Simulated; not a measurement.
**Question.** NaInSe₂ in space group R-3m (No. 166; Na on 3b, Se on 6c, In on 3a) is relaxed with DFT-PBE with PAW potentials. What lattice parameters of the conventional cell result?

**Answer.** a = 4.038 Å, c = 21.170 Å.

**Question.** Give the free coordinates with the occupied sites.

**Answer.** In one choice of origin and axes:

```json
[
 {"atom": "Na", "site": "3b", "symmetry": "-3m", "x": "0.0000", "y": "0.0000", "z": "0.5000"},
 {"atom": "Se", "site": "6c", "symmetry": "3m", "x": "0.0000", "y": "0.0000", "z": "0.2598"},
 {"atom": "In", "site": "3a", "symmetry": "-3m", "x": "0.0000", "y": "0.0000", "z": "0.0000"}
]
```

**Question.** Is it a metal or does it have a gap at this level?

**Answer.** A gap of 0.98 eV, indirect.

The workflow started from an entry of the Crystallography Open Database (COD). Whether it is the stable phase at ambient conditions was not checked. Symmetry was held in the PBE relaxation; its stability against distortions is not shown here. Scalar-relativistic: spin–orbit coupling is off unless named, which matters more the heavier the elements.

Potentials: the later of the program's two PAW sets.
